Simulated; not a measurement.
According to DFT-r²SCAN with PAW potentials, Cs in the fcc (Cu type) structure (Fm-3m) relaxes to a = 7.912 Å. Cs has 12 nearest neighbours from 5.59 Å (cuboctahedral).

Electronic character: metallic (no gap). Gap from r²SCAN with spin–orbit coupling: none (metallic).

An equation-of-state fit gives a bulk modulus of 1.8 GPa. The relaxed-ion elastic constants in GPa are C11 = 1.9, C12 = 1.7, C44 = 1.3.

The workflow started from a Materials Project entry (that database holds measured and hypothetical structures alike); the Crystallography Open Database files this formula in space group No. 225, but the cells were not matched. It is not the phase usual at ambient conditions (space group No. 229). The r²SCAN relaxation kept the symmetry of its start; whether a distortion lowers the energy is not shown. As this level gives no gap, shear constants depend on the k-mesh and smearing (Fermi–Dirac, 0.1 eV here). Spin–orbit coupling is left out wherever it is not named.

Potentials: the earlier of the program's two PAW sets. The files were generated under PBE; for other functionals the program regenerates the frozen cores, and for LDA and PBEsol the local potential too.
